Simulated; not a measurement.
## SiC: a form to analyse

An unreduced description of a crystal follows.

```
SiC
1.0
    2.65575    -5.96452    -0.97053
   -1.69257    -1.51288     4.66611
   -1.98681    -7.00430     2.77891
C Si
4 4
Direct
  0.33393   0.50947   0.78042
  0.33393   0.30164   0.28042
  0.83393   0.65871   0.13118
  0.83393   0.45088   0.63118
  0.83393   0.98543   0.79643
  0.83393   0.79366   0.29643
  0.33393   0.97492   0.61517
  0.33393   0.16669   0.11517
```

Problem. Reduce this cell to its standard setting and name the space group.

Solution. Orthorhombic, point group mmm, Pearson symbol oP8; the primitive cell holds 8 atoms. Sites, in one of the equivalent choices of origin:

Space group Pnma (No. 62); a = 5.8141 Å, b = 3.1252 Å, c = 5.1890 Å, α = β = γ = 90.00°

| atom | site | symmetry | x | y | z |
|---|---|---|---|---|---|
| Si | 4c | .m. | 0.1594 | 0.2500 | 0.4041 |
| C | 4c | .m. | 0.3246 | 0.2500 | 0.1039 |

Relaxed structure: PBEsol, not spin-polarised, no dispersion term. These elements were put into this structure type; it need not be a real phase. (spglib and pymatgen; tolerance 0.01 Å.)
